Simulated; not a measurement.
Phonons of a relaxed structure of Si₂Ni by density-functional perturbation theory (low response-accuracy setting, no LO–TO term) at Γ and zone-boundary points with q components 0 or ½ of the primitive reciprocal vectors. Computed with r2SCAN (plane waves to 500 eV, PAW, scalar-relativistic). Γ-centred k-mesh 16×16×16, Fermi–Dirac smearing 0.05 eV. The values are rounded to 5 cm⁻¹; in metals and narrow-gap cells they move by 10 % and more with mesh and smearing.

```yaml
crystal:
  lattice:
    - [0.00000, 2.69483, 2.69483]
    - [2.69483, 0.00000, 2.69483]
    - [2.69483, 2.69483, 0.00000]
  atoms:
    - { symbol: Ni, position: [0.00000, 0.00000, 0.00000] }
    - { symbol: Si, position: [0.25000, 0.25000, 0.25000] }
    - { symbol: Si, position: [0.75000, 0.75000, 0.75000] }
```

Space group Fm-3m (No. 225), AFLOW prototype AB2_cF12_225_a_c (C1, as in CaF2).

| q | wavenumbers (cm⁻¹; i marks imaginary) |
|---|---|
| Γ | 0 (×3), 315 (×3), 335 (×3) |
| L (½, 0, 0) | 105 (×2), 275, 305 (×2), 355 (×2), 360, 405 |
| X (½, ½, 0) | 145 (×2), 260 (×3), 270, 385 (×2), 420 |

No instability shows at these points (nothing beyond 15i cm⁻¹, the threshold used here). Other wavevectors were not sampled, so this does not prove stability.

The phonons were computed without spin polarisation: the relaxation started with a moment on Ni and ended non-magnetic.
